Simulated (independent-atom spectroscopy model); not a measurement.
Simulated: specular X-ray reflectivity by Parratt recursion with Névot-Croce roughness and Henke factors; no beam divergence or background; θ is the grazing angle of incidence, not 2θ. Photon energy 6930.3 eV (λ = 1.7890 Å).

Q: A film of GaP lies on GaN (density 6.15 g/cm³, roughness 0.66 nm). What thickness, density and surface roughness give this curve?

```tsv
θ (°)	log₁₀ R
0.1	-0.01
0.15	-0.02
0.2	-0.02
0.25	-0.04
0.3	-0.07
0.35	-0.35
0.4	-0.46
0.45	-1.39
0.5	-2.50
0.55	-1.74
0.6	-1.87
0.65	-2.52
0.7	-3.23
0.75	-2.59
0.8	-2.55
0.85	-2.94
0.9	-3.90
0.95	-3.46
1	-3.16
1.05	-3.30
1.1	-3.89
1.15	-4.60
1.2	-3.88
1.25	-3.74
1.3	-4.01
1.35	-4.83
1.4	-4.92
1.45	-4.35
1.5	-4.33
1.55	-4.71
1.6	-5.89
1.65	-5.26
1.7	-4.85
1.75	-4.93
1.8	-5.43
1.85	-7.25
1.9	-5.67
1.95	-5.39
2	-5.54
2.05	-6.20
```

A: The curve was made with thickness 21.1 nm, density 4.11 g/cm³ and roughness 0.81 nm. In a fit the fringe spacing fixes the thickness, the fringe contrast the density (the film is lighter than the substrate, whose critical angle can dominate), and the decay at high angle the roughness. Three successive clear minima on this grid, from 1.4° to 1.85°, give λ/(2Δsin θ) ≈ 23 nm without a refraction correction.
